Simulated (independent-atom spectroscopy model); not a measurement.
**X-ray reflectivity of AlAs / Pd / Co / ZrN / GaAs**

Calculated: specular X-ray reflectivity by Parratt recursion with Névot-Croce roughness and Henke factors; no beam divergence or background; θ is the grazing angle of incidence, not 2θ. Photon energy 8047.8 eV; layers from the top.

```
layer  density (g/cm³)  thickness (nm)  roughness of its top (nm)
 AlAs              3.6            1.71                       0.57
   Pd             11.3            16.3                       0.57
   Co             8.78            5.27                        0.4
  ZrN              6.2            11.4                       0.44
 GaAs             5.32       substrate                       0.84
```

```
θ (°)  log₁₀ R
 0.08    -0.01
 0.11    -0.02
 0.14    -0.02
 0.17    -0.03
  0.2    -0.03
 0.23    -0.04
 0.26    -0.05
 0.29    -0.05
 0.32    -0.07
 0.35    -0.08
 0.38    -0.11
 0.41    -0.15
 0.44    -0.24
 0.47    -0.48
  0.5    -0.96
 0.53    -1.16
 0.56    -1.25
 0.59    -1.38
 0.62    -1.53
 0.65    -1.78
 0.68    -2.06
 0.71    -2.22
 0.74    -2.31
 0.77    -2.28
  0.8    -2.19
 0.83    -2.23
 0.86    -2.51
 0.89    -3.14
 0.92    -3.73
 0.95    -3.10
 0.98    -2.86
 1.01    -2.83
 1.04    -2.91
 1.07    -3.14
  1.1    -3.63
 1.13    -5.11
 1.16    -4.15
 1.19    -3.68
 1.22    -3.60
 1.25    -3.71
 1.28    -3.91
 1.31    -4.09
 1.34    -4.24
 1.37    -4.45
  1.4    -4.68
 1.43    -4.85
 1.46    -4.98
 1.49    -4.93
 1.52    -4.58
 1.55    -4.27
```

The reflectivity stays below one half from 0.47° on. Away from its ends the grid shows 4 minima deeper than 0.02 in log₁₀ R, and log₁₀ R is -4.3 at 1.55°.
